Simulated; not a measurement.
# RuC, first-principles data

RuC:
```yaml
crystal:
  lattice:
    - [2.63329, 0.00000, 0.00000]
    - [0.00000, 2.63329, 0.00000]
    - [0.00000, 0.00000, 2.63329]
  atoms:
    - { symbol: Ru, position: [0.00000, 0.00000, 0.00000] }
    - { symbol: C, position: [0.50000, 0.50000, 0.50000] }
```

Space group Pm-3m (No. 221), CsCl type; conventional cell a = 2.633 Å, b = 2.633 Å, c = 2.633 Å, α = 90.00°, β = 90.00°, γ = 90.00°.

Method: DFT-PBEsol with PAW potentials. Structure relaxed to zero pressure with the same functional. Other levels are named where they apply.

Cell and energy:

- Volume per atom = 9.13 Å³
- Density = 10.28 g/cm³
- Formation energy from the elements (no fitted shifts) = 1.06 eV/atom

Electronic structure:

- Electronic character = metallic (no gap)
- Density of states at the Fermi level = 0.67 states/eV per atom (mean over ±0.08 eV)
- Gap with spin–orbit coupling = none (metallic)

Mechanics:

- Bulk modulus (Birch–Murnaghan fit) = 378 GPa
- Pressure derivative B′ = 4.6
- Elastic constants (relaxed ions, GPa) = C11 = 875, C12 = 132, C44 = -31.2
- Mechanical stability = unstable (C has a negative eigenvalue)

Phonons:

Zone-centre stability: unstable, softest mode 292i cm⁻¹

A made-up cell: these elements were put on the sites of a structure type; neither database checked (COD, Materials Project) lists it. Its standing as an ambient phase is unchecked. The cell was relaxed with PBEsol under the symmetry of its start. No spin polarisation was allowed. As this level gives no gap, shear constants depend on the k-mesh and smearing (Fermi–Dirac, 0.1 eV here). As this level gives no gap, phonon frequencies hold no LO–TO term and depend on the k-mesh and smearing (Fermi–Dirac, 0.1 eV here). The references are the lowest solids computed at this level, not always the standard phases. Spin–orbit coupling is left out wherever it is not named.

Potentials: the earlier of the program's two PAW sets. The files were generated under PBE; for other functionals the program regenerates the frozen cores, and for LDA and PBEsol the local potential too.
